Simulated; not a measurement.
# AcI (space group P6_3/mmc, from a cell of LaI)

Level of theory: DFT, LDA, scalar-relativistic, no spin polarisation; plane waves to 600 eV with PAW datasets, 10×10×4 k-mesh, Gaussian smearing of 0.05 eV. The datasets are the program's generated set soft_2.

```cif
data_structure
_symmetry_space_group_name_H-M 'P 1'
_symmetry_Int_Tables_number 1
_cell_length_a 3.9546
_cell_length_b 3.9546
_cell_length_c 10.0951
_cell_angle_alpha 90.000
_cell_angle_beta 90.000
_cell_angle_gamma 120.000
_cell_volume 136.73
loop_
_atom_site_label
_atom_site_type_symbol
_atom_site_fract_x
_atom_site_fract_y
_atom_site_fract_z
_atom_site_occupancy
Ac1 Ac 0.00000 0.00000 0.00000 1
Ac2 Ac 0.00000 0.00000 0.50000 1
I1 I 0.33333 0.66667 0.25000 1
I2 I 0.66667 0.33333 0.75000 1
```

The start was a prototype's sites filled with these elements, not a measured cell.

Path: Γ–M–K–Γ–A–L–H–A | L–M | H–K, with Γ = (0.000, 0.000, 0.000), M = (0.500, 0.000, 0.000), K = (0.333, 0.333, 0.000), A = (0.000, 0.000, 0.500), L = (0.500, 0.000, 0.500), H = (0.333, 0.333, 0.500) in reciprocal vectors of the calculation's cell.

Levels between -4 and 4 eV from the Fermi level at the path's named points:
| point | below E_F (eV) | above E_F (eV) |
| --- | --- | --- |
| Γ | -3.73 -3.73 -3.40 -3.40 -2.67 -0.63 | 0.74 0.91 0.91 1.35 1.47 1.47 2.54 2.65 3.14 3.14 3.24 3.24 3.52 3.52 3.52 3.52 |
| M | -1.71 -1.70 | 0.72 1.36 1.53 1.70 2.35 2.85 3.36 3.36 3.66 3.75 |
| K |  | 0.13 0.13 0.78 0.78 1.19 2.25 2.51 2.51 2.59 2.59 2.81 3.98 |
| A | -3.57 -3.57 -3.57 -3.57 -1.61 -1.61 | 1.31 1.31 1.31 1.31 1.57 1.57 2.48 2.48 2.62 2.62 2.62 2.62 3.35 3.35 |
| L | -1.47 -1.47 | 0.88 0.88 2.00 2.00 2.58 2.58 3.23 3.23 3.65 3.65 3.79 3.79 |
| H |  | 0.06 0.06 1.06 1.06 1.22 1.22 2.47 2.47 2.59 2.59 |

Task: By these bands, is it a metal or an insulator, and if it has a gap, where are the band edges on this path?

Result: A metal: bands cross the Fermi level.

A formal count (Ac³⁺, I⁻) leaves 2 electrons a formula unit beyond the anions' closed shells. They go into the bands above the anion p states, which fits the metal found.

No spin–orbit coupling, a notable omission for heavy elements.

Cost: the LDA single point behind this (4 atoms in its input) took 84 s on 4 threads of Arm Neoverse N1. Launch command: `dft run input.yaml --threads 4 --pin off --max-ram 4096MiB --backend cpu --events-out ev --progress --plain --runs-dir out`. The host was shared, and the program was a development build.
